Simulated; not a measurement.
SrMoO4:
```
SrMoO4
1.0
   -2.69113     2.69113     5.94968
    2.69113    -2.69113     5.94968
    2.69113     2.69113    -5.94968
Sr Mo O
2 2 8
Direct
  0.00000   0.00000   0.00000
  0.75000   0.25000   0.50000
  0.50000   0.50000   0.00000
  0.25000   0.75000   0.50000
  0.02805   0.43069   0.12323
  0.18069   0.55746   0.90264
  0.30746   0.90482   0.87677
  0.65482   0.27805   0.09736
  0.72195   0.81931   0.37677
  0.56931   0.69254   0.59736
  0.44254   0.34518   0.62323
  0.09518   0.97195   0.40264
```

Relaxed with PBEsol.

Problem. Decompose the optical modes at the zone centre into irreducible representations, and say which are infrared and Raman allowed.

Solution. Point group 4/m: Γ_opt = 3Ag + 4Au + 5Bg + 3Bu + 5Eg + 4Eu. Infrared: Au, Eu. Raman: Ag, Bg, Eg.

Problem. Assign frequencies (DFPT, PBEsol (plane waves, PAW); without the LO–TO term).

Solution. Bg 91, Eg 113, Eu 127, Eg 137, Au 150, Bg 159, Eu 159, Ag 184, Bu 230, Eg 232, Au 254, Eu 308, Ag 316, Bg 321, Bg 358, Eg 372, Au 391, Bu 391, Au 786, Eg 794, Eu 802, Bg 839, Ag 887, Bu 887 cm⁻¹.

Subscripts of B labels follow the axes of the standard setting.

Space group I4_1/a. The first step of the workflow began from a Materials Project structure, measured or hypothetical; the Crystallography Open Database files this formula in space group No. 88, but the cells were not matched. Its standing as an ambient phase is unchecked. The PBEsol relaxation kept the symmetry of its start; whether a distortion lowers the energy is not shown. No spin polarisation was allowed. No Hubbard U is applied.

Potentials: the later of the program's two PAW sets.
